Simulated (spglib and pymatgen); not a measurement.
Space group Fm-3m (No. 225); a = b = c = 6.411 Å, α = β = γ = 90.00°

```
atom  site  symmetry       x       y       z
----  ----  --------  ------  ------  ------
In      8c      -43m  0.2500  0.2500  0.2500
Pt      4a      m-3m  0.0000  0.0000  0.0000
```

Task: Expand the sites to the full conventional cell.

Result: 12 atoms, in fractional coordinates:

```tsv
atom	x	y	z
In	0.2500	0.2500	0.2500
In	0.2500	0.2500	0.7500
In	0.2500	0.7500	0.2500
In	0.2500	0.7500	0.7500
In	0.7500	0.2500	0.2500
In	0.7500	0.2500	0.7500
In	0.7500	0.7500	0.2500
In	0.7500	0.7500	0.7500
Pt	0.0000	0.0000	0.0000
Pt	0.0000	0.5000	0.5000
Pt	0.5000	0.0000	0.5000
Pt	0.5000	0.5000	0.0000
```

Structure: Materials Project mp-22682, relaxed with DFT. Analysis: spglib and pymatgen, 0.01 Å.
